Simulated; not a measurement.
Geometry optimisation: input, command and trajectory.

```yaml
crystal:
  lattice:
    - [-1.9599592046, 2.7131575074, 4.2136825613]
    - [1.9599592046, -2.7131575074, 4.2136825613]
    - [1.9599592046, 2.7131575074, -4.2136825613]
  atoms:
    - { symbol: "Y", position: [0.290514789, 0.790514789, 0.5] }
    - { symbol: "Y", position: [0.709485211, 0.209485211, 0.5] }
    - { symbol: Al, position: [0.0, 0.0, 0.0] }
    - { symbol: Si, position: [0.7127100562, 0.5, 0.2127100562] }
    - { symbol: Si, position: [0.2872899438, 0.5, 0.7872899438] }
basis:
  ecutwfc: 500
kpoints:
  mp_grid: { grid: [10, 10, 10] }
hamiltonian:
  xc: r2scan
scf:
  occupations: { method: gaussian, width: 0.1 }
output:
  forces: true
  stress: true
  eigenvalues: true
relax:
  adjacent_minimum: "off"
  f_tol: 0.01
  max_steps: 30
  cell: { stress_tol: 0.1, fix: [volume] }
```

```bash
dft run input.yaml --threads 1 --pin off --max-ram 2560MiB --backend cpu --events-out ev --progress --plain --runs-dir out
```

Computed with DFT r2SCAN, scalar-relativistic, plane waves, PAW.

The volume is held at 0.88 times that of the relaxed cell.

Of 5 frames 4 are shown, positions in Å and forces in eV/Å; the SCF threshold varies from step to step. Steps run on the plane waves of an earlier cell, with a Pulay correction in the pressure. The basis is chosen afresh for the last frame, the zero of the energies, and at times for earlier ones too; energy and pressure can step there, also at an unchanged geometry. Where two frames share a geometry here, they differ by under 2 meV/atom and 0.3 GPa.

```xyz
5
Lattice="-1.9600 2.7132 4.2137 1.9600 -2.7132 4.2137 1.9600 2.7132 -4.2137" Properties=species:S:1:pos:R:3:forces:R:3 pbc="T T T" step=1 free_energy_over_end_meV_per_atom=0.08 pressure_GPa=15.40
Y     1.9600    0.0000    2.4483    0.0000    0.0000   -0.0094
Y     0.0000    2.7132    1.7654    0.0000    0.0000    0.0094
Al    0.0000    0.0000    0.0000    0.0000    0.0000    0.0000
Si    0.0000    1.1542    4.2137    0.0000    0.0632    0.0000
Si    1.9600    1.5589    0.0000    0.0000   -0.0632    0.0000
5
Lattice="-1.9619 2.7061 4.2206 1.9619 -2.7061 4.2206 1.9619 2.7061 -4.2206" Properties=species:S:1:pos:R:3:forces:R:3 pbc="T T T" step=2 free_energy_over_end_meV_per_atom=0.04 pressure_GPa=15.35
Y     1.9619    0.0000    2.4517    0.0000    0.0000    0.0382
Y     0.0000    2.7061    1.7689    0.0000    0.0000   -0.0382
Al    0.0000    0.0000    0.0000    0.0000    0.0000    0.0000
Si    0.0000    1.1550    4.2206    0.0000    0.0089    0.0000
Si    1.9619    1.5510    0.0000    0.0000   -0.0089    0.0000
5
Lattice="-1.9614 2.7087 4.2175 1.9614 -2.7087 4.2175 1.9614 2.7087 -4.2175" Properties=species:S:1:pos:R:3:forces:R:3 pbc="T T T" step=3 free_energy_over_end_meV_per_atom=0.00 pressure_GPa=15.35
Y     1.9614    0.0000    2.4529    0.0000    0.0000   -0.0065
Y     0.0000    2.7087    1.7646    0.0000    0.0000    0.0065
Al    0.0000    0.0000    0.0000    0.0000    0.0000    0.0000
Si    0.0000    1.1574    4.2175    0.0000   -0.0106    0.0000
Si    1.9614    1.5513    0.0000    0.0000    0.0106    0.0000
5
Lattice="-1.9606 2.7091 4.2186 1.9606 -2.7091 4.2186 1.9606 2.7091 -4.2186" Properties=species:S:1:pos:R:3:forces:R:3 pbc="T T T" step=5 free_energy_over_end_meV_per_atom=0.00 pressure_GPa=15.36
Y     1.9606    0.0000    2.4524    0.0000    0.0000    0.0025
Y     0.0000    2.7091    1.7662    0.0000    0.0000   -0.0025
Al    0.0000    0.0000    0.0000    0.0000    0.0000    0.0000
Si    0.0000    1.1568    4.2186    0.0000   -0.0023    0.0000
Si    1.9606    1.5523    0.0000    0.0000    0.0023    0.0000
```

Run time: a run of the r2SCAN fixed-volume relaxation behind this (5 atoms in its input) took 3.4 min of wall time on one thread of Arm Neoverse V1, with a peak memory of 0.91 GiB. The host was shared, and the program was a development build.
